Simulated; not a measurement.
Calculated Sb-123 nuclear quadrupole resonance for BaLiSbS₃

Cell: a measured structure from the Crystallography Open Database (COD), ions relaxed with PBE at fixed cell.

Space group Pbam (No. 55); a = 11.6730, b = 12.1660, c = 8.7800 Å.

| site | Wyckoff | site symmetry | x | y | z |
| --- | --- | --- | --- | --- | --- |
| Ba1 | 4h | ..m | 0.3260 | 0.4799 | 0.5000 |
| Ba5 | 4g | ..m | 0.0060 | 0.3326 | 0.0000 |
| Li | 8i | 1 | 0.2354 | 0.1873 | 0.2455 |
| Sb17 | 4g | ..m | 0.3001 | 0.4660 | 0.0000 |
| Sb21 | 4h | ..m | 0.0032 | 0.2868 | 0.5000 |
| S25 | 4g | ..m | 0.2637 | 0.2666 | 0.0000 |
| S29 | 8i | 1 | 0.1640 | 0.5064 | 0.2061 |
| S37 | 8i | 1 | 0.0268 | 0.1551 | 0.2895 |
| S45 | 4h | ..m | 0.7913 | 0.2743 | 0.5000 |

One atom of each set is listed.

Method: Kohn–Sham DFT, r2SCAN, plane waves and PAW, scalar-relativistic, 500 eV cutoff, Γ-centred 3×3×3 k-points, Fermi–Dirac smearing 0.02 eV.

Sb-123: I = 7/2, Q = -692.0 mb (year-2017 value). Static lattice, zero field.

(1) Predict the zero-field Sb-123 lines of each site.

(2) And for ¹²¹Sb (I = 5/2, Q = -543.0 mb) on Sb17?

## Answers

(1) For I = 7/2 and η = 0 the lines are |C_Q|/14 times 1, 2 and 3; η shifts the lowest up most.

```
site  atoms  V_zz (10²¹ V/m²)  C_Q (MHz)     η  line frequencies (MHz)
Sb17      4             -27.2        456  0.15        35.2, 64.3, 97.4
Sb21      4             -26.6        445  0.18        35.5, 62.4, 94.9
```

(2) C_Q scales with Q to 357 MHz, with lines at 55.0, 106.7 MHz.

At Sb17 and Sb21 V_zz stands upright on the plane through its three neighbours (within 5°) in each case.

The largest force is 0.3 eV/Å, so the atoms aren't at the calculated equilibrium and relaxing them would move these values. Without spin–orbit coupling (the program notes it for Sb) the gradients can shift by some per cent, and by up to a factor of two, as the program warns. With these PAW files V_zz is typically within 2 to 3 % of all-electron values, but misses above 10 % occur on Sb.

Cost: the run behind this (48 atoms in its input) took 2.7 min (wall time) on 4 threads of Arm Neoverse V1. Command: `dft run input.yaml --threads 4 --pin off --max-ram 8192MiB --backend cpu --events-out ev --progress --plain --runs-dir out`. The host was shared, and the program was a development build.
